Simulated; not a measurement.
**How far is this Ti2BeH6 from the hull?**

Computed with an electronic-structure code, DFT PBE, scalar-relativistic, plane waves, PAW. All cells share a 420 eV cutoff and Γ-centred k meshes spaced at most about 0.3 Å⁻¹ (about 0.25 or finer for metals, 2π included). No spin polarisation.

The zero of energy is the elements' standard structures at the same level (H₂ as a molecule); no fitted shifts are applied.

These are static total energies at zero pressure. With hydrogen, zero-point motion can shift formation energies by some tens of meV/atom.

The competitors are the elements and 14 reference phases of this chemical system (from databases or known types, among them BeH2, Ti2Be17, Ti2H3, Ti3Be, Ti4H3, Ti4H5, Ti4H7, TiBe), relaxed at the same level; other known phases may be missing.

The candidate was reached from: ordered vacancies on the cation sites of perovskite.

```cif
data_structure
_symmetry_space_group_name_H-M 'Fm-3m'
_symmetry_Int_Tables_number 225
_cell_length_a 6.0542
_cell_length_b 6.0542
_cell_length_c 6.0542
_cell_angle_alpha 90.000
_cell_angle_beta 90.000
_cell_angle_gamma 90.000
_cell_volume 221.91
loop_
_atom_site_label
_atom_site_type_symbol
_atom_site_symmetry_multiplicity
_atom_site_Wyckoff_symbol
_atom_site_fract_x
_atom_site_fract_y
_atom_site_fract_z
_atom_site_occupancy
Ti1 Ti 8 c 0.25000 0.75000 0.75000 1
Be1 Be 4 a 0.00000 0.00000 0.00000 1
H1 H 24 e 0.25739 0.00000 0.00000 1
```

The lowest competing mixture at this composition:

| phase | space group | source | share of atoms | ΔE_f (eV/atom) |
| --- | --- | --- | --- | --- |
| BeH2 | Ibam (No. 72) | Materials Project | 0.3333 | -0.053 |
| TiH2 | I4/mmm (No. 139) | Materials Project | 0.6667 | -0.494 |

Q: What are the hull's energy here, the candidate's formation energy and its margin?

A: The hull lies at -0.347 eV/atom, the weighted sum of the last column. The candidate has -0.076 eV/atom, which is 0.27 eV/atom above it. The candidate matches no cell in the subsets of the Crystallography Open Database and the Materials Project at hand. The margin is far too high for a likely synthesis.
